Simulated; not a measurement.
LaLuO$_{3}$ (cubic perovskite, Pm-3m) under volume change, plane-wave PAW PBEsol, scaled uniformly.

```csv
V (Å³/atom),E − E(relaxed) (meV/atom),P (GPa),gap on the k-mesh (eV)
13.414,66.2,17.39,1.09
13.856,27.8,10.63,1.21
14.299,6.5,4.88,1.32
14.741,0.0,0.00,1.42
15.183,5.8,-4.15,1.52
15.625,22.4,-7.69,1.55
16.067,47.8,-10.70,1.54
```

### Question
What does a third-order Birch–Murnaghan fit give for V₀, B₀ and B′?

### Answer
V₀ = 14.74 Å³/atom, B₀ = 150 GPa, B′ = 4.4.

A made-up cell: these elements were put on the sites of a structure type; neither database checked (COD, Materials Project) lists it. Its standing as an ambient phase is unchecked. The PBEsol relaxation kept the symmetry of its start. At this level the phase is dynamically unstable (imaginary phonons). Scalar-relativistic: spin–orbit coupling is off unless named, which matters more the heavier the elements.

Potentials: the later of the program's two PAW sets.
